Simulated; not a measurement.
**How far is this BaTlH from the hull?**

Method: DFT PBE, scalar-relativistic, plane waves, PAW. All cells share a 420 eV cutoff and Γ-centred k meshes spaced at most about 0.3 Å⁻¹ (about 0.25 or finer for metals, 2π included). No spin polarisation.

Energies over the elements count from the elements' standard structures at the same level (H₂ as a molecule), with no fitted energy shifts.

Temperature and zero-point effects are left out. Spin–orbit coupling, which can matter for Tl, is left out. With hydrogen, zero-point motion can shift formation energies by some tens of meV/atom.

The competitors are the elements and 3 reference phases of this chemical system (from databases or known types: BaH2, BaTl2, BaTl4), relaxed at the same level; other known phases may be missing.

The candidate was reached from: random cell.

```xyz
3
Lattice="4.0003 0.0000 0.0000 0.0000 4.0003 0.0000 0.0000 0.0000 5.1221" Properties=species:S:1:pos:R:3 pbc="T T T"
Ba    0.0000    0.0000    0.0000
Tl    2.0002    2.0002    2.5611
H     0.0000    0.0000    2.5611
```

The lowest competing mixture at this composition:

| phase | space group | source | share of atoms | ΔE_f (eV/atom) |
| --- | --- | --- | --- | --- |
| BaH2 | Pnma (No. 62) | Materials Project | 0.5000 | -0.511 |
| BaTl2 | P6_3/mmc (No. 194) | Materials Project | 0.5000 | -0.402 |

Q: What are the hull's energy here, the candidate's formation energy and its margin?

A: The hull lies at -0.457 eV/atom, the weighted sum of the last column. The candidate has -0.098 eV/atom, which is 0.36 eV/atom above it. The candidate matches no cell in the subsets of the Crystallography Open Database and the Materials Project at hand. A phase this far over the hull is unlikely to be made.
